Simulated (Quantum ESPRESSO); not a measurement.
# Band energies of Se

```xyz
6
Lattice="5.3353 3.0804 1.5219 -5.3353 3.0804 1.5219 0.0000 -6.1607 1.5219" Properties=species:S:1:pos:R:3 pbc="T T T"
Se     0.7238     4.1430     2.4632
Se    -0.7238    -4.1430     2.1024
Se    -3.9498    -1.4447     2.4632
Se     3.9498     1.4447     2.1024
Se     3.2261    -2.6983     2.4632
Se    -3.2261     2.6983     2.1024
```

PBE (pw.x of Quantum ESPRESSO, ONCV potentials, no spin-orbit coupling); path ΓPZQΓFP1Q1LZ; energies in eV from the valence-band maximum.

| k (1/Å) | point | band 44 | band 45 | band 46 | band 47 | band 48 | band 49 | band 50 | band 51 |
|---|---|---|---|---|---|---|---|---|---|
| 0.00 | Γ | -1.65 | -1.06 | -1.06 | -0.52 | -0.52 | 2.10 | 2.10 | 2.33 |
| 0.46 |  | -1.94 | -1.54 | -1.37 | -1.05 | -0.72 | 1.14 | 1.53 | 1.95 |
| 0.69 | P | -1.87 | -1.76 | -1.76 | -1.15 | -1.15 | 1.51 | 1.51 | 1.90 |
| 0.89 |  | -1.83 | -1.83 | -1.36 | -1.17 | -1.17 | 1.57 | 1.61 | 1.61 |
| 1.29 | Z | -1.85 | -1.85 | -1.13 | -1.13 | -0.73 | 1.48 | 1.49 | 1.49 |
| 1.52 |  | -2.07 | -1.56 | -1.38 | -1.08 | -0.52 | 1.39 | 1.64 | 2.19 |
| 1.99 | Q | -1.43 | -1.43 | -1.03 | -0.71 | -0.71 | 1.44 | 2.16 | 2.16 |
| 2.33 |  | -0.97 | -0.97 | -0.46 | -0.13 | -0.13 | 1.02 | 1.35 | 1.35 |
| 2.85 | Γ | -1.65 | -1.06 | -1.06 | -0.52 | -0.52 | 2.10 | 2.10 | 2.33 |
| 3.24 |  | -1.76 | -1.30 | -1.26 | -1.11 | -0.21 | 1.19 | 1.47 | 1.76 |
| 3.43 | F | -2.00 | -1.53 | -1.51 | -1.22 | -0.09 | 1.15 | 1.46 | 1.86 |
| 3.78 | P1 | -1.87 | -1.76 | -1.76 | -1.15 | -1.15 | 1.51 | 1.51 | 1.90 |
| 4.09 |  | -1.77 | -1.77 | -1.67 | -1.17 | -1.17 | 1.76 | 2.27 | 2.27 |
| 4.39 | Q1 | -1.43 | -1.43 | -1.03 | -0.71 | -0.71 | 1.44 | 2.16 | 2.16 |
| 4.77 | L | -1.60 | -1.32 | -0.92 | -0.36 | 0.00 | 1.40 | 1.63 | 2.50 |
| 5.00 |  | -2.08 | -1.50 | -1.25 | -0.79 | -0.34 | 1.33 | 1.89 | 2.69 |
| 5.36 | Z | -1.85 | -1.85 | -1.13 | -1.13 | -0.73 | 1.48 | 1.49 | 1.49 |

The PBE gap is 0.98 eV; at least one edge lies off the plotted path, at a point of the SCF mesh. The smallest direct gap is 1.12 eV.

Spin-orbit splittings are left out.

Geometry relaxed with PBEsol.

This is not the ordinary phase of the substance.
